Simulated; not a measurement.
GaHIrC, a known structure type with other elements, at an estimated volume

```xyz
4
Lattice="3.5902 0.0000 0.0000 -1.7951 3.1092 0.0000 0.0000 0.0000 4.1797" Properties=species:S:1:pos:R:3 pbc="T T T"
H     1.7953    1.0363    3.8662
C    -0.0002    2.0729    1.8127
Ga    1.7953    1.0363    2.3272
Ir    0.0000    0.0000    0.0000
```

Level: PBE, no spin polarisation; 420 eV; 11×11×8 Γ-centred mesh; fermi-dirac occupations (width 0.1 eV); the program, fixed geometry.

Question: Which atom feels the largest force, and which way?

Answer: The largest is on H1: 2.95 eV/Å, components (0.00, 0.00, 2.95). It makes 180° with the line to a nearest neighbour, Ga3 at 1.54 Å, pointing away from it.

Question: Is there a gap?

Answer: It is a metal, with about 2.6 states/eV a cell as the mean within 0.25 eV of the Fermi level, mostly Ir d (55 %) and C p (28 %).

Question: What is the formation energy?

Answer: 1.42 eV an atom against the elements' usual phases (free molecules for gases, crystals otherwise, with no correction for O₂ or N₂), so at this geometry it isn't bound against them. Relaxing would lower it.

Question: What does the stress say?

Answer: The pressure is -11.3 GPa (compression positive), so with the atoms held at these fractions the cell would first shrink; the forces are large, so a full relaxation may end otherwise. The principal stresses -22.4, -22.4, 11.1 GPa differ, so its shape would change too.

Question: Describe some of the short contacts.

Answer: H–Ga at 1.54 Å: least valence density 0.71 e/Å³ and ELF 0.49 there. Ir–H at 2.10 Å: least valence density 0.38 e/Å³ and ELF 0.37 there. C–Ga at 2.14 Å: least valence density 0.53 e/Å³ and ELF 0.41 there. Both are smooth PAW fields, read partly inside the augmentation spheres.

Origin: a known structure type with other elements, at an estimated volume, so it need not be a known compound. Caveats: many states at the Fermi level without spin polarisation, so a magnetic state may lie lower; atoms or cell far from equilibrium.

Time and hardware: the run behind this (4 atoms in its input) took 40 s on one thread (processor not recorded). The program was a development build.
